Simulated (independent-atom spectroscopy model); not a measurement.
X-ray reflectivity of AlAs / Si₃N₄ / SiO₂

Simulated: specular X-ray reflectivity by Parratt recursion with Névot-Croce roughness and Henke factors; no beam divergence or background; θ is the grazing angle of incidence, not 2θ. Photon energy 8047.8 eV; layers from the top.

| layer | density (g/cm³) | thickness (nm) | roughness of its top (nm) |
| --- | --- | --- | --- |
| AlAs | 3.75 | 6.97 | 0.74 |
| Si₃N₄ | 2.93 | 9.92 | 0.88 |
| SiO₂ | 2.2 | substrate | 0.79 |

```csv
θ (°),log₁₀ R
0.1,-0.01
0.15,-0.02
0.2,-0.03
0.25,-0.26
0.3,-0.80
0.35,-1.52
0.4,-1.69
0.45,-1.78
0.5,-2.08
0.55,-2.58
0.6,-2.94
0.65,-2.90
0.7,-2.95
0.75,-3.22
0.8,-3.58
0.85,-3.64
0.9,-3.54
0.95,-3.58
1,-3.81
1.05,-4.15
1.1,-4.33
1.15,-4.30
1.2,-4.35
1.25,-4.58
1.3,-4.95
1.35,-5.11
1.4,-5.00
1.45,-4.99
1.5,-5.16
1.55,-5.45
1.6,-5.63
1.65,-5.62
1.7,-5.64
1.75,-5.81
1.8,-6.12
1.85,-6.41
1.9,-6.42
1.95,-6.40
2,-6.53
2.05,-6.80
2.1,-7.04
2.15,-7.08
2.2,-7.07
2.25,-7.19
2.3,-7.44
2.35,-7.74
2.4,-7.87
2.45,-7.89
2.5,-8.00
2.55,-8.23
2.6,-8.52
2.65,-8.68
2.7,-8.70
2.75,-8.78
2.8,-8.99
```

The reflectivity stays below one half from 0.3° on. Away from its ends the grid shows 4 minima deeper than 0.02 in log₁₀ R, and log₁₀ R is -9.0 at 2.8°.
